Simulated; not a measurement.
KLuS$_{2}$:
```
KLuS2
1.0
    1.97591     1.14079     7.30261
   -1.97591     1.14079     7.30261
    0.00000    -2.28159     7.30261
Lu K S
1 1 2
Direct
  0.50000   0.50000   0.50000
  0.00000   0.00000   0.00000
  0.23308   0.23308   0.23308
  0.76692   0.76692   0.76692
```

Relaxed with r²SCAN. Special points in fractions of this cell's reciprocal vectors: Γ (0.000, 0.000, 0.000); T (0.500, 0.500, 0.500); H2 (0.817, 0.183, 0.500); H0 (0.500, -0.183, 0.183); L (0.500, 0.000, 0.000); S0 (0.341, -0.341, 0.000); S2 (0.659, 0.000, 0.341); F (0.500, 0.000, 0.500).

### Question
List the band energies nearest the valence-band maximum at these points for DFT-r²SCAN with PAW potentials.

### Answer
In eV from the valence-band maximum; about four levels below and three above (degenerate sets whole), none deeper than 8.9 eV; points with the same levels are listed once.

```tsv
k	below	above
Γ	-1.76 -1.76 -0.32 0.00 0.00	4.11 4.17 4.17
T	-1.71 -1.71 -1.12 -0.10 -0.10	4.24 4.24 4.32
H2	-2.37 -1.46 -1.40 -1.36	4.26 5.05 5.46
L	-1.56 -1.53 -1.26 -0.96	3.17 5.26 5.82
S0	-2.40 -1.44 -1.41 -1.38	4.29 5.24 5.27
F	-1.65 -1.60 -0.92 -0.87	2.70 5.48 5.91
```

Space group R-3m. The workflow started from an entry of the Crystallography Open Database (COD, 301 K). Whether it is the stable phase at ambient conditions was not checked. The cell was relaxed with r²SCAN under the symmetry of its start; its stability against distortions is not shown here. Scalar-relativistic: spin–orbit coupling is off unless named, which matters more the heavier the elements.

Potentials: the later of the program's two PAW sets.
